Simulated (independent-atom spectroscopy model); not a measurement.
Peak areas are calculated for a homogeneous solid (computed cross sections, dipole angular factors, TPP-2M paths, tabulated binding energies of the elements, no chemical shifts). The TPP-2M gap parameter is set to 0, which shortens the paths if the solid is an insulator. At this photon energy non-dipole terms are ignored and TPP-2M is extrapolated. Listed are full shells bound by more than 14 eV, with kinetic energy above 150 eV and area above 1 % of the strongest (a doublet is listed only if both partners pass the cuts on binding and kinetic energy, and then whole if its stronger partner passes 1 %); Auger lines and the 2s levels of N, O and F are left out, and shallow levels are bands in real solids. Conditions: photon energy 9251.7 eV, 54.7° between source and analyser; density 3.71 g/cm³.

Question: Every element of the compound shows at least one peak. Which elements are present, and in what ratio?

```csv
binding energy (eV),relative intensity
66.3,2.1
230.9,6.0
378.6,1.4
512.1,4.3
519.8,2.3
626.7,14.2
2472.0,69.6
3608.4,14.2
5465.0,100.0
```

In this model the signal per atom, relative to the largest, is 1.00 for the peak at 5465.0, 0.435 for the peak at 2472.0, 0.710 for the peak at 3608.4.

Answer: KV₅S₈. Assignments: 66.3 V 3s, 230.9 S 2s, 378.6 K 2s, 512.1 V 2p3/2, 519.8 V 2p1/2, 626.7 V 2s, 2472.0 S 1s, 3608.4 K 1s, 5465.0 V 1s. Intensity over signal per atom gives V 100.0/1.00 ≈ 100, S 69.6/0.435 ≈ 160, K 14.2/0.710 ≈ 20, in the ratio 5 : 8 : 1.
